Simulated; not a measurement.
**Stress against strain in Ba2Cd**

```yaml
crystal:
  lattice:
    - [-2.13600, 2.13600, 7.60000]
    - [2.13600, -2.13600, 7.60000]
    - [2.13600, 2.13600, -7.60000]
  atoms:
    - { symbol: Ba, position: [0.37000, 0.37000, 0.00000] }
    - { symbol: Ba, position: [0.63000, 0.63000, 0.00000] }
    - { symbol: Cd, position: [0.00000, 0.00000, 0.00000] }
```

Atom numbers follow the list: Ba1, Ba2, Cd3.

The conventional cell has a = 4.272 Å, b = 4.272 Å, c = 15.200 Å, α = 90.00°, β = 90.00°, γ = 90.00°. Ba (atom 1) is surrounded by 4 Cd at 3.61 Å and 1 Ba at 3.95 Å. Around Cd (atom 3) lie 8 Ba at 3.61 Å.

The cell is COD entry 1542138, as deposited and not checked against the literature; nothing was relaxed.

No spin–orbit coupling, which matters for the heavy atoms here.

Computed with DFT, PBEsol, all-electron LAPW, scalar-relativistic.

The runs use a Γ-centred 14×14×14 k mesh, Fermi–Dirac smearing of 0.05 eV, basis error target 0.5 meV/atom, no spin polarisation.

The strain is applied along the Cartesian axes of the cell as listed (the other components stay zero). Fractional coordinates are held (clamped ions).

σ is the change of stress from the unstrained cell, whose pressure is -0.82 GPa (positive in compression); in σ tension is positive, so slopes are stress–strain coefficients at that pressure. In a metal the k mesh adds noise.

Only quantities that a quadratic follows smoothly over the whole series are listed; rougher ones are left out.

```tsv
εzz	σzz (GPa)	σxx (GPa)
-0.0200	-0.47	-0.17
-0.0100	-0.23	-0.08
0.0000	0.00	0.00
0.0200	0.44	0.15
```

(1) Fit the series and read off the stiffness at zero strain.

(2) One run, at εzz = 0.0100, is withheld. Predict its row.

Results:

(1) Least-squares fits y = p0 + p1 x + p2 x² to the rows give σzz (GPa): p1 = 22.7, p2 = -39; σxx (GPa): p1 = 7.98, p2 = -27. So C33 = 23 GPa and C13 = 8 GPa, for these axes.

(2) The fits give 0.22, 0.08; the run gave 0.22, 0.08.

Run times: 5 timed runs behind this (inputs of 3 atoms) needed 3 to 3.8 min of wall time each (median 3.7 min), on one thread of Arm Neoverse V1 or Arm Neoverse V2. Launch command: `dft run input.yaml --threads 1 --pin off --max-ram 4096MiB --backend cpu --events-out ev --progress --plain --runs-dir out`. The hosts were shared, and the program was a development build.
